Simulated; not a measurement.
ZnGeP2 (chalcopyrite)

```
CELL_PARAMETERS angstrom
     -2.74998     2.74998     5.42257
      2.74998    -2.74998     5.42257
      2.74998     2.74998    -5.42257
ATOMIC_POSITIONS crystal
  Zn 0.75000 0.25000 0.50000
  Zn 0.00000 0.00000 0.00000
  Ge 0.25000 0.75000 0.50000
  Ge 0.50000 0.50000 0.00000
  P  0.12831 0.12500 0.50331
  P  0.62169 0.62500 0.49669
  P  0.37500 0.87169 0.99669
  P  0.87500 0.37831 0.00331
```

The slice is a (1 0 -1) plane (indices of the conventional cell) through the point (0.622, 0.625, 0.497) (fractional), spanned by u = [101] and v = [121] in vectors of this cell: u (5.50 Å) and v (12.16 Å, at 90° to u). It covers one period; positions are fractions (u, v).

Calculation: PBE (plane waves to 420 eV, PAW, scalar-relativistic). k mesh 9×9×9. These are valence fields of a PAW run, semicore shells included where kept as valence: close to a nucleus they are smooth pseudo fields. Relaxed ZnGeP2 has the space group of a phase filed in the COD or a table of measured cells, and wasn't matched to it further. The PAW data are the program's earlier set. ZnGeP2 was relaxed with its symmetry unable to fall.

Problem. Predict the map of the valence electron density on the slice.

Solution. 
```
|%%%%++--....::==##|
|****##**==::..::==|
|--**@@%%**==::....|
|--++####**++--..::|
|==================|
|++==::..::==**##**|
|++--....::==%%@@##|
|--::::--++****##++|
|....--**##%%##==::|
|  ..==##****##==..|
|....--**##%%##==::|
|--::::--++****##++|
|++--....::==%%@@##|
|++==::..::==**##**|
|==================|
|--++####**++--..::|
|--**@@%%**==::....|
|****##**==::..::==|
|%%%%++--....::==##|
|::%%++::    ::++##|
```
Scale: ten equal steps from -1.76 (start of ' ') to 0.21 (end of '@'), in the order ' .:-=+*#%@'. Values: log₁₀ of the valence density in e/Å³. The map has 9 points along u (two characters each, u = 0 at the left) and 20 along v (v = 0 in the bottom row). The scale is logarithmic, as a density can span decades between atoms and voids.
